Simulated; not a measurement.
Rh (fcc (Cu type), Fm-3m) at seven volumes, LDA (plane waves, PAW), scaled uniformly. One row is withheld.

```csv
V (Å³/atom),P (GPa)
12.037,?
12.434,22.99
12.830,10.46
13.227,0.00
13.624,-8.72
14.021,-15.96
14.418,-21.98
```

### Question
Fit the shown pressures and predict the withheld one.

### Answer
Third-order Birch–Murnaghan: P = (3/2)B₀(x^(7/2) − x^(5/2))[1 + (3/4)(B′ − 4)(x − 1)] with x = (V₀/V)^(2/3). Least squares on the six rows gives V₀ = 13.227 Å³/atom, B₀ = 317.6 GPa, B′ = 5.11. At V = 12.037, x = 1.0649 and P = 38.11 GPa. The run itself gave 38.00 GPa.

The LDA relaxation kept the symmetry of its start. No spin polarisation was allowed.

Potentials: the earlier of the program's two PAW sets. The files were generated under PBE; for other functionals the program regenerates the frozen cores, and for LDA and PBEsol the local potential too.
